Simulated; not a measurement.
SiO$_{2}$:
Space group Ima2 (No. 46); a = 9.888 Å, b = 8.562 Å, c = 5.120 Å, α = 90.00°, β = 90.00°, γ = 90.00°

```csv
atom,site,symmetry,x,y,z
Si,8c,1,0.0926,0.1499,0.0003
O,8c,1,0.0593,0.2874,0.2088
O,4a,..2,0.0000,0.0000,0.0629
O,4b,m..,0.2500,0.0982,0.0243
```
(The calculation used a cell of 12 atoms; values per cell refer to that cell.)

Relaxed at zero pressure with plane-wave PAW PBEsol.

Problem. The volume is raised by 6 % and shape and atoms relax at that volume. What pressure results, and how do the axes share the change?

Solution. -1.4 GPa; a 0.6 %, b 2.4 %, c 3.0 %; the energy rises by 5 meV/atom.

Problem. The gap sampled on the k-mesh is 5.73 eV before. And after?

Solution. 5.56 eV.

Problem. Give the new structure.

Solution. 
Space group Ima2 (No. 46); a = 9.943 Å, b = 8.764 Å, c = 5.273 Å, α = β = γ = 90.00°

```
atom  site  symmetry       x       y       z
----  ----  --------  ------  ------  ------
Si      8c         1  0.0926  0.1505  0.0008
O       8c         1  0.0589  0.2624  0.2372
O       4a       ..2  0.0000  0.0000  0.0211
O       4b       m..  0.2500  0.1002  0.0083
```

The phase is kept; no other phase was compared at this pressure.

The workflow started from a Materials Project entry (that database holds measured and hypothetical structures alike); the Crystallography Open Database copy checked does not list it. It is not the phase usual at ambient conditions (α-quartz, space group No. 152 or 154). The cell was relaxed with PBEsol under the symmetry of its start; whether a distortion lowers the energy is not shown.

Potentials: the earlier of the program's two PAW sets. The files were generated under PBE; for other functionals the program regenerates the frozen cores, and for LDA and PBEsol the local potential too.
